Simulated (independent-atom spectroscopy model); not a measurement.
**Angle-resolved photoemission from 0.45 nm SnO₂ on GaAs**

Calculated: angle-resolved photoelectron peak ratio of a uniform film on a substrate, with effective attenuation lengths from TPP-2M inelastic mean free paths (nominal band gaps) corrected for elastic scattering by the single-scattering albedo, Dirac-Hartree-Slater cross sections, magic-angle geometry in the dipole approximation. Angles are from the surface normal. Film SnO₂ (6.43 g/cm³) on GaAs (5.32 g/cm³), photon energy 1486.7 eV, peaks Sn 3d5/2 (film) and Ga 2p3/2 (substrate).

Attenuation lengths: 1.52 nm for the film peak in the film, 0.708 nm for the substrate peak in the film and 0.826 nm in the substrate.

The ratio is R = R∞·[1 − exp(−d/(L_f cos θ))]/exp(−d/(L_s cos θ)), with L_f and L_s the first two lengths and R∞ = 1.457 the ratio of the bulk signals, which holds the third.

```tsv
emission angle (°)	film/substrate ratio
0	0.704
10	0.721
20	0.774
30	0.878
40	1.07
45	1.22
50	1.44
55	1.78
```
